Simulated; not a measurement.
Task: Free-standing sheets of SnSe, puckered layer and TiGe2N4, MA2Z4 (octahedral core, outer Z over the far inner Z)-type layer are relaxed with r²SCAN+D4 in a plane-wave PAW code, and their levels computed with HSE06. Aligned at the vacuum level, what band offsets and what type of junction result?

Result: SnSe: VBM -4.80, CBM -3.15 eV; TiGe2N4: VBM -6.88, CBM -5.02 eV. Valence offset 2.08 eV (SnSe higher), conduction offset 1.88 eV (TiGe2N4 lower): type III (broken gap).

Natural alignment of Kohn–Sham levels: no interface dipole, strain or quasiparticle shift.

All cells were relaxed under the symmetry of their starts (and spin orders); stability against distortions was not tested throughout. Rows with no word on spin ran without spin polarisation. Spin–orbit coupling is left out wherever it is not named. Constructed layers (a layer type filled with these elements): TiGe2N4, MA2Z4 (octahedral core, outer Z over the far inner Z)-type layer.

Potentials: the later of the program's two PAW sets.
